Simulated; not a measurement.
The relaxed structure here is a generated cell of BP: the first start was made by a random draw of sites in a space group, and the end was not matched to a known phase here, so it may be hypothetical. Known forms of BP include space group No. 216.

One stationary structure of BP. Space group Fm-3m (No. 225), rock salt type. These are PBEsol (plane waves to 420 eV, PAW, scalar-relativistic) values and carry that method's errors.

```cif
data_BP
_chemical_formula_sum 'B1 P1'
_space_group_name_H-M_alt 'P 1'
_space_group_IT_number 1
_cell_length_a 3.03360
_cell_length_b 3.03360
_cell_length_c 3.03360
_cell_angle_alpha 60.000
_cell_angle_beta 60.000
_cell_angle_gamma 60.000
loop_
_space_group_symop_operation_xyz
  'x, y, z'
loop_
_atom_site_label
_atom_site_type_symbol
_atom_site_fract_x
_atom_site_fract_y
_atom_site_fract_z
_atom_site_occupancy
B1 B 0.00000 0.00000 0.00000 1
P1 P 0.50000 0.50000 0.50000 1
```

For BP, the volume per atom is 9.87 Å³ and the density is 3.51 g/cm³. The band gap comes out as zero (metallic). The density of states at the Fermi level comes out as about 0.34 states/eV/atom (0.05 eV Fermi–Dirac broadening, 19×19×19 k-mesh). The shortest distances is B–P 2.15 Å; B–B 3.03 Å; P–P 3.03 Å and the k-mesh comes out as 19×19×19.

Band energies at high-symmetry points (eV from the Fermi level; labels of this space group; no spin-orbit coupling), from −5 eV up to 2.1 eV:

| point | energies |
|---|---|
| Γ | 0.02 0.02 0.02 |
| X | -4.35 -4.35 -2.73 |
| U | -3.43 -0.36 |
| K | -3.43 -0.36 |
| L | 0.60 0.60 1.18 1.18 |
| W | – |

No spin polarisation in the result.

The run could not lower the symmetry of its start; a shaken copy of this end point relaxes with PBEsol to Fdd2 (No. 43), 0.47 eV/atom lower.
